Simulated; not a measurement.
## How much energy warms a nanoscale cell?

The energy that a pulse needs to warm a small volume, and the thermal time constant, scale with heat capacity per volume. The reference row is MgO. A cube of 20 nm edge is warmed by 50 K from 300 K, with the heat capacity held at its 300 K value. All rows have a gap.

Computed with a plane-wave PAW program. C_V, highest phonon, zero-point energy, vibrational entropy: PBEsol, harmonic phonons over the whole zone; volume per atom: PBEsol, relaxed cell.

Runs started from generated or typed cells of the structure named: MgO; NaCl; MgS; YN. Over 15 meV/atom above the lowest phase of their formula at hand: MgS (31 meV/atom, r²SCAN). Spin–orbit coupling is left out unless named.

Working rules: share of the Dulong–Petit value = C_V/24.94; C per volume = C_V/(0.6022 V); energy = C per volume × edge³ × ΔT, with 1 nm³ = 10⁻²¹ cm³.

MgO (rock salt), the reference, has C_V 18.7 J/(K·mol of atoms), volume per atom 9.36 Å³/atom, highest phonon 692 cm⁻¹, zero-point energy 72 meV/atom, vibrational entropy 14.1 J/(K·mol of atoms). That gives share of 3R: 100 × 18.7/24.94 = 75 %; heat capacity per volume: 18.7/(0.6022 × 9.36) = 3.318 J/(K·cm³); energy: 3.318 × 20³ × 50 × 10⁻⁶ = 1.3 fJ.

MgS (zinc blende) has C_V 21.9 J/(K·mol of atoms), volume per atom 22.57 Å³/atom, highest phonon 422 cm⁻¹, zero-point energy 45 meV/atom, vibrational entropy 26.1 J/(K·mol of atoms). That gives share of 3R: 100 × 21.9/24.94 = 88 %; heat capacity per volume: 21.9/(0.6022 × 22.57) = 1.611 J/(K·cm³); energy: 1.611 × 20³ × 50 × 10⁻⁶ = 0.64 fJ.

YN (rock salt) has C_V 20.9 J/(K·mol of atoms), volume per atom 14.31 Å³/atom, highest phonon 594 cm⁻¹, zero-point energy 54 meV/atom, vibrational entropy 21.5 J/(K·mol of atoms). That gives share of 3R: 100 × 20.9/24.94 = 84 %; heat capacity per volume: 20.9/(0.6022 × 14.31) = 2.425 J/(K·cm³); energy: 2.425 × 20³ × 50 × 10⁻⁶ = 0.97 fJ.

NaCl (rock salt) has C_V 23.9 J/(K·mol of atoms), volume per atom 21.97 Å³/atom, highest phonon 255 cm⁻¹, zero-point energy 26 meV/atom, vibrational entropy 36.3 J/(K·mol of atoms). By the same steps, share of 3R 96 %, heat capacity per volume 1.806 J/(K·cm³), energy 0.72 fJ.

Ranking by heat capacity per volume, lowest first: MgS (1.611 ± 0.060), NaCl (1.806 ± 0.068), YN (2.425 ± 0.091), MgO (3.318 ± 0.12). The ± follows from allowances picked for this note (C_V 2 %, volume per atom 1 %, 3 % for the model), carried to first order and added in quadrature; ≈ joins neighbours closer than their two ± added in quadrature. On this figure 3 of 3 candidates do clearly better than the reference.

Decision: MgS comes first by heat capacity per volume. This holds for the figure and assumptions above, and the caveats below decide whether it survives in a device.

Constant-volume harmonic values; C_P is higher, by little in stiff crystals and by several percent in soft ones. Where several phases of a formula are at hand, those over 0.1 eV/atom above the lowest were not drawn (by r²SCAN where it compared them, else by the largest value; a layered or molecular lowest phase counts only with a dispersion term); other phases could lie lower still. The rows are a sample and no shortlist: familiar crystals first, some related and some not, whatever their agreement with measurement; tables with many equal figures were not kept. Limits of the draw: crystals with a gap; no unfamiliar magnets, and cubic perovskites only if shown or known to be stable. As a rule kept out of such tables: 4f compounds, open-shell compounds run without a Hubbard term, cells found unstable in the tests at hand, cells close to a higher symmetry, and runs set to a pressure or over 12 % in volume from the crystal's fullest run.
